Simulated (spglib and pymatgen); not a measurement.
Space group Fm-3m (No. 225); a = b = c = 6.712 Å, α = β = γ = 90.00°

```json
[
 {"atom": "Sr", "site": "4a", "symmetry": "m-3m", "x": "0.0000", "y": "0.0000", "z": "0.0000"},
 {"atom": "Te", "site": "4b", "symmetry": "m-3m", "x": "0.5000", "y": "0.5000", "z": "0.5000"}
]
```

The cell is strained by +2 % along [010]; perpendicular directions and fractional coordinates are kept.

**Question.** Which space group has the crystal after this change?

**Answer.** Tetragonal, point group 4/mmm (order 16, from 48), Pearson symbol tI4. (No energy is implied.) Sites in one of the equivalent settings:

Space group I4/mmm (No. 139); a = b = 4.746 Å, c = 6.846 Å, α = β = γ = 90.00°

| atom | site | symmetry | x | y | z |
|---|---|---|---|---|---|
| Sr | 2a | 4/mmm | 0.0000 | 0.0000 | 0.0000 |
| Te | 2b | 4/mmm | 0.0000 | 0.0000 | 0.5000 |

Coordinates from mp-1958 of the Materials Project (computed, not measured). Analysis: spglib and pymatgen, 0.01 Å.
